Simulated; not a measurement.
# Property card for NiO

NiO:
```
CELL_PARAMETERS angstrom
      1.47458     0.85135     4.79581
     -1.47458     0.85135     4.79581
      0.00000    -1.70270     4.79581
ATOMIC_POSITIONS crystal
  Ni 0.00000 0.00000 0.00000
  O  0.75000 0.75000 0.75000
  Ni 0.50000 0.50000 0.50000
  O  0.25000 0.25000 0.25000
```
The run is spin-polarised; directions of the spins, atom by atom: ↑ 0 ↓ 0.

Space group R-3m (No. 166), nearly rock salt; conventional cell a = b = 2.9492 Å, c = 7.1937 Å, α = β = 90.00°, γ = 120.00°.

Method: r²SCAN in a plane-wave PAW code. Geometry: relaxed at this level of theory. Other levels are named where they apply.

Cell and energy:

```
Quantity                                                       Value
-----------------------------------------------------  -------------
Volume per atom                                              9.03 Å³
Density                                                   6.87 g/cm³
Formation energy from the elements (no fitted shifts)  -1.15 eV/atom
```

Electronic structure:

```
Property                                                                                                                      Result
----------------------------------------  ------------------------------------------------------------------------------------------
Band gap                                                                                                          2.39 eV (indirect)
Valence-band maximum                      off the standard path, at k = (0.198, 0.349, 0.349) in fractions of the reciprocal vectors
Conduction-band minimum                   off the standard path, at k = (0.266, 0.266, 0.479) in fractions of the reciprocal vectors
Direct gap at conduction-band minimum                                                                                        2.61 eV
Electron effective mass                                                                         0.97, 1.1, 1.2 mₑ (principal values)
Hole effective mass                                                                            0.77, 0.90, 6.8 mₑ (principal values)
```

Magnetism:

```
Property                    Value
--------------  -----------------
Magnetic order  antiferromagnetic
Net moment       0.00 μB per atom
```

Mechanics:

```
Property                                                                       Value
--------------------------------------------  --------------------------------------
Bulk modulus (Birch–Murnaghan fit)                                           217 GPa
Pressure derivative B′                                                           4.4
Mechanical stability                          stable (all eigenvalues of C positive)
Hill bulk and shear moduli                                           217 and 101 GPa
Young's modulus                                                              262 GPa
Poisson's ratio                                                                 0.30
Debye temperature from the elastic constants                                   611 K
```

Charges:

```
Property                     Value
-------------  -------------------
Bader charges  Ni +1.25, O -1.25 e
```

The cell lies within 0.08 Å of space group Fm-3m (rock salt), so the lower symmetry may be a remainder of the relaxation or due to the spin order. The cell was relaxed with r²SCAN under the symmetry of its start, as lowered by the spin order. Spin order of the final state: antiferromagnetic, chosen from 3 collinear starts compared on coarse meshes (ties went to the first, and starts can fall back to one state), not a proven ground state. Textbook magnetic order: antiferromagnetic. Other orbital occupations within this spin state were not tried. No Hubbard U is applied. Point labels and valley counts follow the cell and symmetry of the run, lower than the named group. The references are the lowest solids computed at this level, not always the standard phases (solids in place of the gases).

Potentials: the earlier of the program's two PAW sets. The files were generated under PBE; for other functionals the program regenerates the frozen cores, and for LDA and PBEsol the local potential too.
